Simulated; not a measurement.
Interlayer sliding in a free bilayer taken from bulk CdI₂ (CdI2 type): the upper half of the atoms below is shifted in the plane.

```
CELL_PARAMETERS angstrom
      4.24201     0.00000     0.00000
      2.12100     3.67369     0.00000
      0.00000     0.00000    25.28522
ATOMIC_POSITIONS crystal
  I  0.66667 0.66667 0.29568
  Cd 0.00000 0.00000 0.36449
  I  0.33333 0.33333 0.43304
  I  0.66667 0.66667 0.56696
  Cd 0.00000 0.00000 0.63551
  I  0.33333 0.33333 0.70432
```

In-plane vectors a = (4.242, 0.000) Å, b = (2.121, 3.674) Å, area 15.58 Å². The shift is s times the vector a (length 4.242 Å), so s = 1 restores the start. Atoms relax along the normal only. γ = [E(shift) − E(0)] / area.

Computed with PBE-D3(BJ) (plane waves to 420 eV, PAW, scalar-relativistic). k mesh 9×9×1 (Γ-centred), Fermi-Dirac smearing 0.05 eV. Energies are extrapolated to zero smearing. CdI2 was relaxed with its symmetry unable to fall. Spin-orbit coupling is left out, though I is heavy. The zero of γ is zero shift.

```
s      γ (mJ/m²)
-----  ---------
0.000        0.0
0.083        5.9
0.167       19.5
0.250       33.8
0.333       44.8
0.417   withheld
0.500       53.6
0.583   withheld
0.667       44.8
0.750       33.8
0.833       19.5
0.917        5.9
```

**Question.** Fit a Fourier form (three harmonics of 1 − cos and sin) to the given rows and predict γ at s = 0.417.

**Answer.** Least squares on the 10 given rows: γ = (26.29)·[1 − cos(2πs)] + (3.53)·[1 − cos(4πs)] + (0.52)·[1 − cos(6πs)], in mJ/m²; root-mean-square residual 0.06 mJ/m². At 0.417 the fit gives 51.3 mJ/m²; the calculation gives 51.4 mJ/m², so the interpolation is off by -0.1 (-0.2 %). 

(The slope of γ gives the shear force per area between the displaced halves; near zero shift its curvature is an elastic stiffness.)
